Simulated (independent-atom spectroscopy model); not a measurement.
Simulated ion backscattering from a thin film (Rutherford cross sections with L'Ecuyer screening, mean atomic weights, no energy loss or resonances); ideal resolution, and atoms about as light as the ion give no peak. Conditions: 1 MeV ⁴He ions, scattering angle 150°.

Problem. Every element of the compound shows at least one peak. Which elements are present, and in what ratio?

```csv
energy (keV),relative intensity
84,0.16
385,2.1
450,19.7
765,100.0
```

In this model the signal per atom, relative to the largest, is 0.00659 for the peak at 84, 0.0859 for the peak at 385, 0.112 for the peak at 450, 1.00 for the peak at 765.

Solution. LiFe₄OF₇. Assignments: 84 Li, 385 O, 450 F, 765 Fe. Intensity over signal per atom gives Li 0.16/0.00659 ≈ 25, O 2.1/0.0859 ≈ 25, F 19.7/0.112 ≈ 180, Fe 100.0/1.00 ≈ 100, in the ratio 1 : 1 : 7 : 4.
